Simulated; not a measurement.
**EuSb, relaxed from a wurtzite start to space group P6_3/mmc (read at 0.02 Å)**

Method: PBE+U (U_eff = 6 eV on Eu 4f), scalar-relativistic; collinear spin; PAW, 420 eV, Γ-centred 6×6×6 mesh, 0.05 eV Gaussian smearing; PAW files: the program's generated set soft_2.

```yaml
crystal:
  lattice:
    - [5.69747, 0.00000, 0.00000]
    - [-2.84874, 4.93415, 0.00000]
    - [0.00000, 0.00000, 6.45459]
  atoms:
    - { symbol: Eu, position: [0.66667, 0.33333, 0.06260] }
    - { symbol: Eu, position: [0.33333, 0.66667, 0.56260] }
    - { symbol: Sb, position: [0.66667, 0.33333, 0.56260] }
    - { symbol: Sb, position: [0.33333, 0.66667, 0.06260] }
```

The start was a prototype's sites filled with these elements, not a measured cell.

The geometry is fixed. Moments are started on Eu in several ways. Signs follow the order of those atoms.

The starts:
- ferromagnetic
- no spin polarisation
- antiferromagnetic in the cell, signs +-

(1) Which start ends lowest?

Answer:

(1) Lowest: antiferromagnetic in the cell, signs +-.

```json
{"start": "ferromagnetic", "largest typed moment (μB)": "7.60*", "ΔE (meV/atom)": "0.0", "gap on the mesh (eV)": "metal", "P (GPa)": "0.0", "final spin moments (μB)": "Eu 6.91"}
{"start": "no spin polarisation", "largest typed moment (μB)": "0.00", "ΔE (meV/atom)": "3967.2", "gap on the mesh (eV)": "metal", "P (GPa)": "-4.5", "final spin moments (μB)": "none"}
{"start": "antiferromagnetic in the cell, signs +-", "largest typed moment (μB)": "6.00*", "ΔE (meV/atom)": "-5.5", "gap on the mesh (eV)": "metal", "P (GPa)": "-0.1", "final spin moments (μB)": "Eu 6.93, -6.93"}
```

A star marks runs that didn't start from the typed moments alone: they went on from the state of an earlier run.

One antiparallel order alone stands against the parallel one, so the ranking is far from complete.

The row without spin polarisation prices the pairing of the open shell's electrons, in one of several fillings that the shell can take under U, not a magnetic ordering energy.

Only orders that fit these small cells were tried, so the real crystal's order may be another.

Spin–orbit coupling is left out. Site moments are of spin, integrated over atomic spheres.

Time and hardware: 4 of the runs behind this (inputs of 4 atoms) took 19 to 83 s of wall time each, on 2 threads of Arm Neoverse V2. Of these: PBE+U single point (2 runs), 19 to 28 s each; PBE+U fixed-volume relaxation, 51 s. Launch command: `dft run input.yaml --threads 2 --pin off --max-ram 2662MiB --backend cpu --events-out ev --progress --plain --runs-dir out`. The times give a sense of scale, and aren't a controlled comparison. The hosts were shared, and the program was a development build.
